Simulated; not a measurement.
BP in space group Pm-3n (No. 223; B on 6c, P on 6d) under volume change, plane-wave PAW r²SCAN, scaled uniformly.

| V (Å³/atom) | E − E(relaxed) (meV/atom) | P (GPa) | gap on the k-mesh (eV) |
|---|---|---|---|
| 13.147 | 54.0 | 14.32 | 0.47 |
| 13.581 | 22.8 | 8.85 | 0.54 |
| 14.014 | 5.4 | 4.11 | 0.60 |
| 14.447 | 0.0 | 0.00 | 0.65 |
| 14.881 | 4.9 | -3.56 | 0.70 |
| 15.314 | 18.8 | -6.65 | 0.75 |
| 15.748 | 40.6 | -9.33 | 0.79 |

Question: What does a third-order Birch–Murnaghan fit give for V₀, B₀ and B′?

Answer: V₀ = 14.45 Å³/atom, B₀ = 127 GPa, B′ = 3.7.

Question: How does the gap respond to pressure near equilibrium?

Answer: dE_g/d ln V ≈ 1.8 eV, so dE_g/dP = −(dE_g/d ln V)/B₀ ≈ -14 meV/GPa (for the gap sampled on this mesh).

The start of the workflow was typed in or built on a structure type; neither database checked (COD, Materials Project) lists it. It is not the phase usual at ambient conditions (space group No. 216). Symmetry was held in the r²SCAN relaxation; its stability against distortions is not shown here.

Potentials: the later of the program's two PAW sets.
